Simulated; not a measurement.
Starting cell, Mg2Si (antifluorite type, space group Fm-3m):

```
CELL_PARAMETERS angstrom
      0.00000     6.36442     6.36442
      3.18221     3.18221     6.36442
      3.18221     3.18221     0.00000
ATOMIC_POSITIONS crystal
  Si 0.00000 0.00000 0.00000
  Si 0.50000 0.00000 0.00000
  Mg 0.00000 0.25000 0.25000
  Mg 0.50000 0.25000 0.25000
  Mg 0.00000 0.75000 0.75000
  Mg 0.50000 0.75000 0.75000
```

A phonon eigenvector at X = (0.5, 0.5, 0.0) is frozen into this cell: atom i moves by Q times the vector below, so Q is the largest atomic displacement, in Å. The cell is held. (q is in reciprocal vectors of the primitive cell; the cell shown is doubled to hold the pattern.)

| atom | x | y | z |
|---|---|---|---|
| Mg3 | 0.000 | 0.000 | -1.000 |
| Mg4 | 0.000 | 0.000 | 1.000 |
| Mg5 | 0.000 | 0.000 | 1.000 |
| Mg6 | 0.000 | 0.000 | -1.000 |

Atoms not listed stay in place.

All values below come from PBE (plane waves to 420 eV, PAW, scalar-relativistic). k mesh 9×9×9 (Γ-centred), Fermi-Dirac smearing 0.05 eV. The energy includes the smearing's −TS. As the smearing reaches across the gap at some points, energies and forces of such displacements shift with the k mesh and the smearing. Mg2Si was relaxed with its symmetry unable to fall. The PAW data are the program's earlier set. The zero of ΔE is the undisplaced structure.

```
Q (Å)   ΔE (meV/cell)
------  -------------
-0.100            ___
-0.083            134
-0.067             86
-0.050            ___
-0.033             22
-0.017              5
0.000               0
0.017               5
0.033              22
0.050             ___
0.067              86
0.083             134
0.100             ___
```

Q: Fill in the missing entries.

A: 
- -0.100, ΔE (meV/cell): 193
- -0.050, ΔE (meV/cell): 49
- 0.050, ΔE (meV/cell): 49
- 0.100, ΔE (meV/cell): 193

(A displaced cell: forces are minus the slopes of the energy, force constants its curvatures, and phonons follow from these.)
